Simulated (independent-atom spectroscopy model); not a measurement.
X-ray reflectivity of TaN / V / Al₂O₃

Calculated: specular X-ray reflectivity by Parratt recursion with Névot-Croce roughness and Henke factors; no beam divergence or background; θ is the grazing angle of incidence, not 2θ. Photon energy 8047.8 eV; layers from the top.

```
layer  density (g/cm³)  thickness (nm)  roughness of its top (nm)
  TaN            13.75              11                        0.2
    V             6.08            6.21                       0.35
Al₂O₃             3.95       substrate                       0.84
```

(θ (°), log₁₀ R): (0.100, -0.01), (0.150, -0.02), (0.200, -0.03), (0.250, -0.04), (0.300, -0.05), (0.350, -0.08), (0.400, -0.12), (0.450, -0.22), (0.500, -0.46), (0.550, -0.89), (0.600, -1.54), (0.650, -1.81), (0.700, -1.54), (0.750, -1.50), (0.800, -1.67), (0.850, -2.07), (0.900, -2.66), (0.950, -2.69), (1.000, -2.41), (1.050, -2.33), (1.100, -2.37), (1.150, -2.51), (1.200, -2.74), (1.250, -3.09), (1.300, -3.39), (1.350, -3.22), (1.400, -2.99), (1.450, -2.90), (1.500, -2.96), (1.550, -3.15), (1.600, -3.47), (1.650, -3.80), (1.700, -3.79), (1.750, -3.58), (1.800, -3.45), (1.850, -3.43), (1.900, -3.50), (1.950, -3.68), (2.000, -3.95), (2.050, -4.21)

The reflectivity stays below one half from 0.5° on. Away from its ends the grid shows 4 minima deeper than 0.02 in log₁₀ R, and log₁₀ R is -4.2 at 2.05°.
